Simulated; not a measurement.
Ta₂CF₂:
```
CELL_PARAMETERS angstrom
      3.20698     0.00000     0.00000
     -1.60349     2.77733     0.00000
      0.00000     0.00000    36.00000
ATOMIC_POSITIONS crystal
  F  0.33333 0.66667 0.43087
  Ta 0.66667 0.33333 0.46978
  C  0.00000 0.00000 0.50000
  Ta 0.33333 0.66667 0.53022
  F  0.66667 0.33333 0.56913
```
The layer is periodic in x and y and isolated along z.

Relaxed with PBE. Special points in fractions of this cell's reciprocal vectors: Γ (0.000, 0.000, 0.000); M (0.500, 0.000, 0.000); K (0.333, 0.333, 0.000).

### Question
List the band energies nearest the Fermi level at these points for the unnamed program at the PBE level (PAW).

### Answer
In eV from the Fermi level; about four levels below and three above (degenerate sets whole), none deeper than 8.9 eV; points with the same levels are listed once.

```json
[
 {"k": "Γ", "below": "-5.10 -5.10 -1.72 -1.72 -0.48", "above": "0.59 1.38 1.38"},
 {"k": "M", "below": "-6.16 -5.00 -4.92 -3.92", "above": "1.55 1.59 1.77"},
 {"k": "K", "below": "-4.98 -1.13 -0.65 -0.65", "above": "2.09 2.13 2.13"}
]
```

Space group P-3m1 (M2XT2 MXene (fcc sites)-type). The layer was typed in or built on a layer type; whether it exists free-standing was not checked. The cell was relaxed with PBE under the symmetry of its start; its stability against distortions is not shown here. No spin polarisation was allowed. Scalar-relativistic: spin–orbit coupling is off unless named, which matters more the heavier the elements.

Potentials: the later of the program's two PAW sets.
